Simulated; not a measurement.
## Zr$_{3}$TiO$_{8}$ (Cmmm) at 2 levels of theory

One geometry, relaxed with PBE; plane waves with PAW potentials, scalar-relativistic. No spin polarisation. Gaps are the least over mesh and band path; pressure is positive in compression.

```xyz
12
Lattice="3.4142 -3.4227 0.0000 3.4142 3.4227 0.0000 0.0000 0.0000 6.3906" Properties=species:S:1:pos:R:3 pbc="T T T"
Zr    3.4142    0.0000    3.1953
Zr    0.0000    0.0000    1.5663
Zr    0.0000    0.0000    4.8243
Ti    3.4142    0.0000    0.0000
O     3.4142    1.2980    1.5119
O     3.4142    1.2980    4.8788
O     5.4324    0.0000    0.0000
O     5.5030    0.0000    3.1953
O     1.3960    0.0000    0.0000
O     1.3253    0.0000    3.1953
O     3.4142   -1.2980    1.5119
O     3.4142   -1.2980    4.8788
```

```json
{"level": "PBE", "cutoff (eV)": "420", "k mesh": "6×6×4", "gap (eV)": "2.55", "pressure (GPa)": "0.0"}
```

Problem. What comes out on the same cell with PBEsol?

Solution.
```json
{"level": "PBEsol", "cutoff (eV)": "420", "k mesh": "6×6×4", "gap (eV)": "2.52", "pressure (GPa)": "-5.8"}
```

It was reached by relaxing an invented guess, and it needn't be the stable form of this composition.

Wall time of the runs with 12 atoms in the input, where recorded: PBE cell relaxation, 13 s; PBE single point, 29 s; PBEsol single point, 30 s. They ran on 4 threads of Intel Xeon Platinum 8488C (Sapphire Rapids). Each time covers all that its run computed. The hosts were shared, and the program was a development build.
